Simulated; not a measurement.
Here is the system:

SrTiO₃:
```cif
data_O6Sr2Ti2
_chemical_formula_sum 'Sr2 Ti2 O6'
_space_group_name_H-M_alt 'P 1'
_space_group_IT_number 1
_cell_length_a 5.50436
_cell_length_b 5.50436
_cell_length_c 5.50436
_cell_angle_alpha 120.203
_cell_angle_beta 120.203
_cell_angle_gamma 89.649
loop_
_space_group_symop_operation_xyz
  'x, y, z'
loop_
_atom_site_label
_atom_site_type_symbol
_atom_site_fract_x
_atom_site_fract_y
_atom_site_fract_z
_atom_site_occupancy
Sr1 Sr 0.75000 0.25000 0.50000 1
Sr2 Sr 0.25000 0.75000 0.50000 1
Ti1 Ti 0.00000 0.00000 0.00000 1
Ti2 Ti 0.50000 0.50000 0.00000 1
O1 O 0.77452 0.27452 0.04904 1
O2 O 0.22548 0.72548 0.95096 1
O3 O 0.27452 0.22548 0.50000 1
O4 O 0.72548 0.77452 0.50000 1
O5 O 0.75000 0.75000 0.00000 1
O6 O 0.25000 0.25000 0.00000 1
```

This is the PBEsol-relaxed structure.

Task: All from PBEsol (plane waves, PAW), unless another level is named. Estimate the Born charges (a third of the trace).

Result: Sr +2.54, Ti +7.27, O -3.27 to -3.26 e.

Task: Give the electronic dielectric constant ε∞ (DFPT).

Result: 6.31 (xx = yy), 6.35 (zz).

Space group I4/mcm. The workflow started from a Materials Project entry (that database holds measured and hypothetical structures alike); the Crystallography Open Database files this formula in space group No. 140, but the cells were not matched. It is not the phase usual at ambient conditions (space group No. 221). The PBEsol relaxation kept the symmetry of its start. At this level the phase is dynamically unstable (imaginary phonons). No spin polarisation was allowed. Scalar-relativistic: spin–orbit coupling is off unless named, which matters more the heavier the elements.

Potentials: the later of the program's two PAW sets.
